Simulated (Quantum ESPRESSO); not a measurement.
## NaSO3F (changed cell): field gradients at the nuclei

```yaml
crystal:
  lattice:
    - [5.56825, 0.00000, 0.00000]
    - [-2.78413, 4.82225, 0.00000]
    - [0.00000, 0.00000, 6.79288]
  atoms:
    - { symbol: Na, position: [0.00000, 0.00000, 0.50000] }
    - { symbol: Na, position: [0.00000, 0.00000, 0.00000] }
    - { symbol: S, position: [0.33333, 0.66667, 0.29577] }
    - { symbol: S, position: [0.66667, 0.33333, 0.70423] }
    - { symbol: O, position: [0.18601, 0.81399, 0.24436] }
    - { symbol: O, position: [0.81399, 0.18601, 0.75564] }
    - { symbol: O, position: [0.18601, 0.37202, 0.24436] }
    - { symbol: O, position: [0.81399, 0.62798, 0.75564] }
    - { symbol: O, position: [0.62798, 0.81399, 0.24436] }
    - { symbol: O, position: [0.37202, 0.18601, 0.75564] }
    - { symbol: F, position: [0.33333, 0.66667, 0.52939] }
    - { symbol: F, position: [0.66667, 0.33333, 0.47061] }
```
The cell was made here from a computed Materials Project entry: S3 and its equivalents moved by 0.04 Å along (0.00, 0.00, 1.00), space group kept. The parent is NaSO3F in P-3m1; whether this form has been observed was not checked. Stability against distortions was not tested.

Convention: |Vzz| is the largest principal value, η_Q = (Vxx − Vyy)/Vzz, |C_Q| = |eQVzz/h|. Cores are frozen. Against all-electron runs on small test molecules, this scheme's |Vzz| missed by −3 % on S, −2 to +6 % on O, −6 to +4 % (−29 % in KF) on F. Na had no test against all-electron runs.

Quadrupole moments taken as inputs (sizes, barn, from the tables of PySCF and pymatgen): ²³Na 0.104, ³³S 0.0678, ¹⁷O 0.0256.

Question: What do the calculations give at each independent site (field gradients by PBE PAW (JTH datasets; density from pw.x of a modified build of Quantum ESPRESSO, gradients reconstructed from it by a script), 30 Ha, k-mesh 5×5×4 through Γ)?

Answer: 
```
site                         site symmetry  Vzz (a.u.)   η_Q  ∣C_Q∣ (MHz)
---------------------------  -------------  ----------  ----  -----------
Na1 (atom 1)                           -3m      -0.065  0.00  1.59 (²³Na)
Na2 (atom 2)                           -3m      -0.025  0.00  0.60 (²³Na)
S (atoms 3, 4)                          3m       0.988  0.00   15.7 (³³S)
O (atoms 5, 6, 7, 8, 9, 10)              m       1.416  0.31   8.52 (¹⁷O)
F (atoms 11, 12)                        3m       2.420  0.00            –
```
